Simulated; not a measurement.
HfGeN4Si:
```yaml
crystal:
  lattice:
    - [3.07844, 0.00000, 0.00000]
    - [-1.53922, 2.66601, 0.00000]
    - [0.00000, 0.00000, 40.00000]
  atoms:
    - { symbol: N, position: [0.66667, 0.33333, 0.41257] }
    - { symbol: Si, position: [0.00000, 0.00000, 0.42388] }
    - { symbol: N, position: [0.00000, 0.00000, 0.46740] }
    - { symbol: Hf, position: [0.33333, 0.66667, 0.49727] }
    - { symbol: N, position: [0.66667, 0.33333, 0.52689] }
    - { symbol: Ge, position: [0.66667, 0.33333, 0.57317] }
    - { symbol: N, position: [0.00000, 0.00000, 0.58743] }
```
Free-standing layer in the xy plane with vacuum along z and no interaction between images.

Relaxed with r²SCAN+D4. Special points in fractions of this cell's reciprocal vectors: Γ (0.000, 0.000, 0.000); M (0.500, 0.000, 0.000); K (0.333, 0.333, 0.000).

### Question
List the band energies nearest the valence-band maximum at these points for DFT-r²SCAN+D4 with spin–orbit coupling with PAW potentials.

### Answer
In eV from the valence-band maximum; about four levels below and three above (degenerate sets whole), none deeper than 8.9 eV; points with the same levels are listed once.

```json
[
 {"k": "Γ", "below": "-0.08 -0.08 0.00 0.00", "above": "2.42 2.42 3.91 3.91"},
 {"k": "M", "below": "-0.71 -0.71 -0.56 -0.56", "above": "1.65 1.65 3.90 3.90"},
 {"k": "K", "below": "-1.41 -1.36 -0.92 -0.88", "above": "4.91 4.92 4.93"}
]
```

Space group P3m1 (Janus MA2Z4-type). The layer was typed in or built on a layer type; whether it exists free-standing was not checked. Symmetry was held in the r²SCAN+D4 relaxation; whether a distortion lowers the energy is not shown. No spin polarisation was allowed.

Potentials: the later of the program's two PAW sets.
